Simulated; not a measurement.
Crystals of one structure type (rock salt), relaxed and computed with r²SCAN (plane waves, PAW).

| crystal | a (Å) | gap (eV) | electron conductivity mass (mₑ) | K_Hill (GPa) | ΔH_f (eV/atom) | Θ_D (K) |
|---|---|---|---|---|---|---|
| LiCl | 5.112 | 7.29 | 0.47 | 34.8 | -2.02 | 434 |
| NaCl | … | … | … | … | … | … |
| KCl | 6.293 | 5.83 | 0.45 | 19.2 | -2.18 | 241 |
| AgCl | 5.545 | 1.48 | 0.29 | 50.5 | -0.59 | 149 |

Q: Some entries are withheld; supply them.

A: 
- NaCl, a (Å): 5.608
- NaCl, gap (eV): 5.97
- NaCl, electron conductivity mass (mₑ): 0.40
- NaCl, K_Hill (GPa): 27.5
- NaCl, ΔH_f (eV/atom): -2.04
- NaCl, Θ_D (K): 328

All cells were relaxed under the symmetry of their starts (and spin orders); stability against distortions was not tested throughout. Rows with no word on spin ran without spin polarisation. Spin–orbit coupling is left out wherever it is not named.

Potentials: the later of the program's two PAW sets.

Formation energies count from the lowest solids of the elements computed at the same level, not from gases.
